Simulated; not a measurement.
# Two states of CaOsO₃

```
Os O Ca
1.0
     0.00000    4.02323    4.02323
     4.02323    0.00000    4.02323
     4.02323    4.02323    0.00000
Os O Ca
2 6 2
Direct
  0.00000 0.00000 0.00000
  0.50000 0.50000 0.50000
  0.75000 0.25000 0.25000
  0.25000 0.75000 0.75000
  0.25000 0.75000 0.25000
  0.75000 0.25000 0.75000
  0.25000 0.25000 0.75000
  0.75000 0.75000 0.25000
  0.25000 0.25000 0.25000
  0.75000 0.75000 0.75000
```

Single point with r2SCAN. Cutoff 500 eV, PAW datasets, 5×5×5 Γ-centred k mesh, fermi-dirac filling (width 0.0344 eV).

State A: Os1 up, Os2 up (collinear spin). State B: Os1 up, Os2 down (collinear spin).

Question: Compare the two self-consistent states.

Answer: State A is lower by 30.3 meV an atom at zero smearing; in free energy at this smearing B lies +29.1 meV an atom from A.

```
state  free energy (meV/atom)  largest moment in a small sphere (μB)  net moment (μB/cell)  gap on mesh (eV)  pressure (GPa)  largest force (eV/Å)
    A                     0.0                                   0.96                  3.91             metal           -13.7                  0.00
    B                    29.1                                   0.56                  0.00             metal           -15.0                  0.00
```

Origin: a known structure type with other elements, at an estimated volume, so it need not be a known compound. Caveats: atoms or cell far from equilibrium.

Run times: of two timed runs behind this (inputs of 10 atoms), the shorter took 54 s of wall time and the longer 73 s, on 2 threads of Arm Neoverse V2. Launch command: `dft run input.yaml --threads 2 --pin off --max-ram 5120MiB --backend cpu --events-out ev --progress --plain --runs-dir out`. The hosts were shared with other jobs. The program was a development build.
